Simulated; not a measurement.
MoIr3 (Cu3Au type, space group No. 221) under volume change, DFT-PBEsol with PAW potentials, scaled uniformly.

| V (Å³/atom) | E − E(relaxed) (meV/atom) | P (GPa) |
|---|---|---|
| 12.954 | 158.9 | 43.51 |
| 13.381 | 66.4 | 26.43 |
| 13.808 | 15.6 | 12.07 |
| 14.235 | 0.0 | 0.00 |
| 14.662 | 13.9 | -10.13 |
| 15.089 | 52.5 | -18.61 |
| 15.516 | 111.9 | -25.71 |

Question: What does a third-order Birch–Murnaghan fit give for V₀, B₀ and B′?

Answer: V₀ = 14.24 Å³/atom, B₀ = 367 GPa, B′ = 4.8.

Space group Pm-3m (Cu3Au type). The cell is a constructed one: a structure type filled with these elements; neither database checked (COD, Materials Project) lists it. COD files the formula under space group No. 194. Its standing as an ambient phase is unchecked. Symmetry was held in the PBEsol relaxation; its stability against distortions is not shown here. No spin polarisation was allowed. Scalar-relativistic: spin–orbit coupling is off unless named, which matters more the heavier the elements.

Potentials: the earlier of the program's two PAW sets. The files were generated under PBE; for other functionals the program regenerates the frozen cores, and for LDA and PBEsol the local potential too.
